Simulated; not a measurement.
In the unnamed program at the HSE06 level (PAW), MgSe in the wurtzite structure (P6_3mc) relaxes to a = 4.230 Å, c = 6.811 Å. Mg has 4 nearest neighbours from 2.58 Å (tetrahedral); Se has 4 nearest neighbours from 2.58 Å (tetrahedral).

It is gapped at this level: 3.61 eV (direct). The valence maximum lies at Γ and the conduction minimum at Γ.

An equation-of-state fit gives a bulk modulus of 48.8 GPa. Bader charges are Mg +1.64, Se -1.64 e.

A made-up cell: these elements were put on the sites of a structure type; the Crystallography Open Database copy checked does not list it. COD files the formula under space group No. 225. Its standing as an ambient phase is unchecked. The cell was relaxed with HSE06 under the symmetry of its start; whether a distortion lowers the energy is not shown. The hybrid was solved on a coarse mesh, the path and, where they were found, the r²SCAN edge points; its band edges are the extreme levels among these. Scalar-relativistic: spin–orbit coupling is off unless named, which matters more the heavier the elements.

Potentials: the later of the program's two PAW sets.
